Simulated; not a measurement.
CrAgS2 in space group R3m (No. 160; Cr on 3a, Ag on 3a, S on 3a, S on 3a) under volume change, DFT-PBE with PAW potentials, shape and atoms relaxed at each volume.

```csv
V (Å³/atom),E − E(relaxed) (meV/atom),P (GPa)
16.794,42.1,8.83
17.348,17.7,5.41
17.901,4.2,2.48
18.455,0.0,-0.01
19.009,3.8,-2.12
19.562,14.3,-3.92
20.116,30.6,-5.45
```

**Question.** What does a third-order Birch–Murnaghan fit give for V₀, B₀ and B′?

**Answer.** V₀ = 18.45 Å³/atom, B₀ = 76.3 GPa, B′ = 4.4.

The workflow started from a Materials Project entry (that database holds measured and hypothetical structures alike); the Crystallography Open Database files this formula in space group No. 160, but the cells were not matched. Whether it is the stable phase at ambient conditions was not checked. The cell was relaxed with PBE under the symmetry of its start; its stability against distortions is not shown here. Spin order of the final state: ferromagnetic, chosen from 4 collinear starts compared on coarse meshes (ties went to the first, and starts can fall back to one state), not a proven ground state. No Hubbard U is applied.

Potentials: the later of the program's two PAW sets.
